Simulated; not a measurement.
RbCl:
```xyz
2
Lattice="0.0000 3.3072 3.3072 3.3072 0.0000 3.3072 3.3072 3.3072 0.0000" Properties=species:S:1:pos:R:3 pbc="T T T"
Rb     0.0000     0.0000     0.0000
Cl     3.3072     3.3072     3.3072
```

Tensor components refer to the Cartesian frame of this cell.

Q: Give the high-frequency dielectric tensor and the Born effective charge tensors of the independent atoms from DFPT, r²SCAN in a plane-wave PAW code.

A: 
ε∞:
```
2.24  0.00  0.00
0.00  2.24  0.00
0.00  0.00  2.24
```
Z* of atom 1 (Rb), rows: field, columns: displacement, in e:
```
1.15  0.00  0.00
0.00  1.15  0.00
0.00  0.00  1.15
```
Z* of atom 2 (Cl), rows: field, columns: displacement, in e:
```
-1.15   0.00   0.00
 0.00  -1.15   0.00
 0.00   0.00  -1.15
```

Static charges for comparison (Bader): Rb1 +0.86, Cl2 -0.86 e. Born charges measure polarisation by displacement and can exceed these by far.

Space group Fm-3m (rock salt). Symmetry was held in the r²SCAN relaxation; phonons on a q-mesh show no instability. Spin–orbit coupling is left out wherever it is not named.

Potentials: the later of the program's two PAW sets.
